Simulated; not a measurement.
## Stress against strain in YTe

```yaml
crystal:
  lattice:
    - [0.00000, 3.04750, 3.04750]
    - [3.04750, 0.00000, 3.04750]
    - [3.04750, 3.04750, 0.00000]
  atoms:
    - { symbol: Y, position: [0.00000, 0.00000, 0.00000] }
    - { symbol: Te, position: [0.50000, 0.50000, 0.50000] }
```

Atoms are numbered in the order listed.

The cell is COD entry 9008769, as deposited and not checked against the literature; nothing was relaxed.

Spin polarisation is left out, and whether a magnetic state lies lower isn't shown here.

Spin–orbit coupling is left out, though it moves levels of the heavy atoms by tenths of an eV or more.

The calculation used DFT, PBEsol, all-electron LAPW, scalar-relativistic.

Settings: a Γ-centred 12×12×12 k mesh, Fermi–Dirac smearing of 0.05 eV, basis error target 0.5 meV/atom, no spin polarisation.

The strain is applied along the Cartesian axes of the cell as listed (the other components stay zero). Fractional coordinates are held (clamped ions).

σ is the change of stress from the unstrained cell, whose pressure is -0.50 GPa (positive in compression); in σ tension is positive, so slopes are stress–strain coefficients at that pressure. In a metal the k mesh adds noise.

Only quantities that a quadratic follows smoothly over the whole series are listed; rougher ones are left out.

| εzz | σzz (GPa) | σxx (GPa) |
| --- | --- | --- |
| -0.0200 | -4.00 | -0.24 |
| 0.0000 | 0.00 | 0.00 |
| 0.0100 | 1.66 | 0.11 |
| 0.0200 | 3.11 | 0.23 |

(1) Fit the series and read off the stiffness at zero strain.

(2) One run, at εzz = -0.0100, is withheld. Predict its row.

Answers

(1) Least-squares fits y = p0 + p1 x + p2 x² to the rows give σzz (GPa): p1 = 178, p2 = -1100; σxx (GPa): p1 = 11.7, p2 = -6.8. So C11 = 178 GPa and C12 = 12 GPa, which gives B = (C11 + 2 C12)/3 = 67 GPa.

(2) The fits give -1.89, -0.12; the run gave -1.88, -0.12.

Run times: 5 timed runs behind this (inputs of 2 atoms) needed 24 to 29 s of wall time each (median 24 s), on one thread of Intel Xeon 6975P-C (Granite Rapids) or Intel Xeon Platinum 8488C (Sapphire Rapids). Launch command: `dft run input.yaml --threads 1 --pin off --max-ram 3072MiB --backend cpu --events-out ev --progress --plain --runs-dir out`. The hosts were shared, so the times are rough. The program was a development build.
